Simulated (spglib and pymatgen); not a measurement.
Space group Cmcm (No. 63); a = 7.6339 Å, b = 4.6533 Å, c = 4.4882 Å, α = 90.00°, β = 90.00°, γ = 90.00°

```tsv
atom	site	symmetry	x	y	z
Ga	8g	..m	0.1624	0.1721	0.2500
```

Question: Decompose the zone-centre vibrations into irreducible representations and say which are IR or Raman active.

Answer: Point group mmm, 4 atoms in the primitive cell, 12 modes. Γ = 2Ag + 2B1g + B2g + B3g + Au + B1u + 2B2u + 2B3u. Acoustic: B1u + B2u + B3u. IR active: B2u + B3u. Raman active: 2Ag + 2B1g + B2g + B3g. Silent: Au. (Labels as in phonopy's character tables, standard setting.)

Coordinates from mp-1067880 of the Materials Project (computed, not measured). Analysis: spglib and pymatgen, 0.01 Å.
